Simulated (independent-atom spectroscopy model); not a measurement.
## Microprobe k-ratios of TiAs

Material: TiAs, density 5.749 g/cm³ (from a cell in the Crystallography Open Database). k-ratios are calculated against notional pure-element standards by Monte Carlo with 8000 tracks; absorption is included, secondary fluorescence is not, and H to Be give no line.

Beam 25 keV at normal incidence, take-off angle 40°.

```tsv
line	mass share (%)	k-ratio	k / mass fraction	escaping fraction	mean depth (nm)
Ti Kα	39.0	0.371	0.95	0.86	690
As Lα	61.0	0.418	0.69	0.35	780
```

Run: 1.2 s of CPU time on 1 thread of Intel(R) Xeon(R) Processor @ 2.60GHz (shared host), peak memory 0.87 GiB. The time includes the standards where they had not yet been cached.
